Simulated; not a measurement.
Here is an unrelaxed guess for ZrHg.

```cif
data_structure
_symmetry_space_group_name_H-M 'P-6m2'
_symmetry_Int_Tables_number 187
_cell_length_a 3.4397
_cell_length_b 3.4397
_cell_length_c 5.0492
_cell_angle_alpha 90.000
_cell_angle_beta 90.000
_cell_angle_gamma 120.000
_cell_volume 51.74
loop_
_atom_site_label
_atom_site_type_symbol
_atom_site_symmetry_multiplicity
_atom_site_Wyckoff_symbol
_atom_site_fract_x
_atom_site_fract_y
_atom_site_fract_z
_atom_site_occupancy
Zr1 Zr 1 b 0.00000 0.00000 0.50000 1
Hg1 Hg 1 e 0.66667 0.33333 0.00000 1
```

Method: DFT PBE, scalar-relativistic, plane waves, PAW. Settings: cutoff 420 eV, Γ-centred mesh 6×6×4 on the computed 2-atom cell, Gaussian smearing of 0.10 eV; no spin polarisation.

Energies over the elements count from the elements' standard structures at the same level, with no fitted energy shifts. The references include crystalline Hg.

Task: Estimate its pressure, forces and energy as it stands.

Result: The pressure is -9.1 GPa (the mean over three directions, positive in compression), the largest force is 0.00 eV/Å (symmetry fixes the atoms), and the energy is +0.10 eV/atom against the elements. The shortest distance is 3.21 Å.

Task: Is it a good guess?

Result: A fair one: relaxing gains about 0.16 eV/atom (the start's value is from the coarse mesh, so the gain is rough) in 12 ionic steps and ends at −0.06 eV/atom on the finer mesh. The symmetry stays P-6m2 (No. 187). The volume per atom shrinks by 14.7 %, from 25.9 to 22.1 Å³. The shortest distance goes from 3.21 Å (Zr–Hg) to 3.14 Å (Zr–Hg). The ratio c/a of the conventional cell changes by a factor of 1.11. Conventional cell: a = 3.154 Å, c = 5.124 Å. Around Zr lie 6 Hg at 3.14 Å and 6 Zr at 3.15 Å; Hg is surrounded by 6 Zr at 3.14 Å and 6 Hg at 3.15 Å.

The last run used a 24×24×12 mesh (in the run's order of axes) for its 2-atom cell and Gaussian smearing of 0.10 eV. These runs have no spin–orbit coupling, which can matter for Hg. The relaxation can't lower the symmetry of the start, and the grade says only how near the guess is to its own end. A structure relaxed within its symmetry needn't be a true minimum.

Wall-clock times with 2 atoms in the input, where recorded: PBE single point (2 runs), 3.1 to 13 s each; PBE cell relaxation (2 runs), 27 s to 5.2 min each. They ran on one thread of Arm Neoverse N1. Launch command: `dft run input.yaml --threads 1 --pin off --max-ram 2560MiB --backend cpu --events-out ev --progress --plain --runs-dir out`. Each time covers all that its run computed. The hosts were shared, so the times are rough. The program was a development build.
